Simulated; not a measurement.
Theory: DFT PBE, scalar-relativistic, plane waves, PAW. All cells share a 420 eV cutoff and Γ-centred k meshes spaced about 0.3 Å⁻¹ or finer (0.25 for metals, 2π included). Collinear spin where magnetic atoms keep a moment.

A search for Na2V2Te3 relaxed 21 candidates briefly (random cells on Wyckoff sites, of up to 7 atoms) and refined the best few, then tested the leader with opposed magnetic orders.

The zero of energy is the elements' standard structures at the same level; no fitted shifts are applied.

Question: What did the search find?

Answer: Space group P-3m1 (No. 164), trigonal, a = 4.752 Å, c = 10.411 Å. Around Na lie 3 Te at 2.94 Å, 1 Te at 3.27 Å and 3 Na at 3.53 Å; V is surrounded by 1 Te at 2.58 Å, 3 Te at 2.78 Å and 3 V at 2.89 Å; Te on a site of symmetry -3m is surrounded by 6 V at 2.78 Å; Te on a site of symmetry 3m is surrounded by 1 V at 2.58 Å, 3 Na at 2.94 Å and 1 Na at 3.27 Å. It came from a random cell (P-3m1), after a change of magnetic order. Its energy over the elements is −0.19 eV/atom, and it has no gap on the mesh, with opposed moments up to 1.7 μB. Its phonons weren't computed.

```xyz
7
Lattice="4.7521 0.0000 0.0000 -2.3760 4.1154 0.0000 0.0000 0.0000 10.4112" Properties=species:S:1:pos:R:3 pbc="T T T"
Na    0.0000    2.7436    9.3005
Na    2.3760    1.3718    1.1107
V     0.0000    2.7436    4.7445
V     2.3760    1.3718    5.6668
Te    0.0000    0.0000    5.2056
Te    0.0000    2.7436    2.1641
Te    2.3760    1.3718    8.2471
```

It is the lowest that this search found, not a proven ground state; larger cells weren't tried, and a mixture of other phases may lie lower. These runs have no spin–orbit coupling, which can matter for Te. The reference form of Te is held partly by dispersion forces, which this level lacks. The runs of the search kept here took about 220 CPU minutes on Arm Neoverse V1, a shared host. Some structure types and database cells were kept out of the candidates from the start, so a known form may be missing.
